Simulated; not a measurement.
According to the unnamed program at the PBE level (PAW), Ga2O3 in the orthorhombic phase (Pna2_1; Pearson symbol oP40) relaxes to a = 5.118 Å, b = 8.799 Å, c = 9.416 Å. Ga on 4a has 4 nearest neighbours from 1.84 Å (tetrahedral); Ga on 4a has 6 nearest neighbours from 1.91 Å (octahedral). Its formation energy from the elements is -1788 meV/atom, with no fitted shifts.

It is gapped at this level: 2.10 eV (smallest direct gap 2.10 eV). The electron mass is 0.22 mₑ (isotropic).

The start of the workflow was typed in or built on a structure type; neither database checked (COD, Materials Project) lists it. It is not the phase usual at ambient conditions (space group No. 12, 167). The PBE relaxation kept the symmetry of its start; whether a distortion lowers the energy is not shown. The references are the lowest solids computed at this level, not always the standard phases (solids in place of the gases). Scalar-relativistic: spin–orbit coupling is off unless named, which matters more the heavier the elements.

Potentials: the later of the program's two PAW sets.
